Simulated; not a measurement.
Co₃Si in space group P6_3/mmc (No. 194; Co on 6h, Si on 2c) at seven volumes, plane-wave PAW r²SCAN, shape and atoms relaxed at each. One row is withheld.

```tsv
V (Å³/atom)	P (GPa)
9.214	32.13
9.518	19.59
9.821	8.98
10.125	0.00
10.429	-7.59
10.733	-14.01
11.036	?
```

**Question.** Fit the shown pressures and predict the withheld one.

**Answer.** Third-order Birch–Murnaghan: P = (3/2)B₀(x^(7/2) − x^(5/2))[1 + (3/4)(B′ − 4)(x − 1)] with x = (V₀/V)^(2/3). Least squares on the six rows gives V₀ = 10.125 Å³/atom, B₀ = 274.6 GPa, B′ = 4.56. At V = 11.036, x = 0.9442 and P = -19.45 GPa. The run itself gave -19.43 GPa.

The first step of the workflow began from a Materials Project structure, measured or hypothetical; the Crystallography Open Database copy checked does not list it. Its standing as an ambient phase is unchecked. Symmetry was held in the r²SCAN relaxation; its stability against distortions is not shown here. The run is not spin-polarised.

Potentials: the later of the program's two PAW sets.
